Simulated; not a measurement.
Formation energies at 0 K from plane-wave PAW PBEsol, against the elements in the same set-up, with no fitted corrections:

```json
[
 {"phase": "SiC3, P-4m2 (C on 1a, C on 2g, Si on 1c)", "ΔH_f (eV/atom)": "0.426"},
 {"phase": "SiC2, P4_2/mmc (Si on 2e, C on 4i)", "ΔH_f (eV/atom)": "0.431"}
]
```

**Question.** Is SiC, 4H polytype stable against these phases and the elements? Estimate its formation energy too.

**Answer.** Its ΔH_f is -0.263 eV/atom. The lowest competing mixture is 0.50 C + 0.50 Si (fractions of atoms) at 0.000 eV/atom, so it lies 263 meV/atom below it and is stable within this set. The full set behind this holds at least three quarters of the ordered compounds of these elements in the selection from the Crystallography Open Database that was checked; others could change the result.

Typed or built starts, not in the databases checked: SiC3, P-4m2 (C on 1a, C on 2g, Si on 1c); SiC2, P4_2/mmc (Si on 2e, C on 4i). All cells were relaxed under the symmetry of their starts (and spin orders); stability against distortions was not tested throughout.

Potentials: the earlier of the program's two PAW sets. The files were generated under PBE; for other functionals the program regenerates the frozen cores, and for LDA and PBEsol the local potential too.

Formation energies count from the lowest solids of the elements computed at the same level, not from gases.
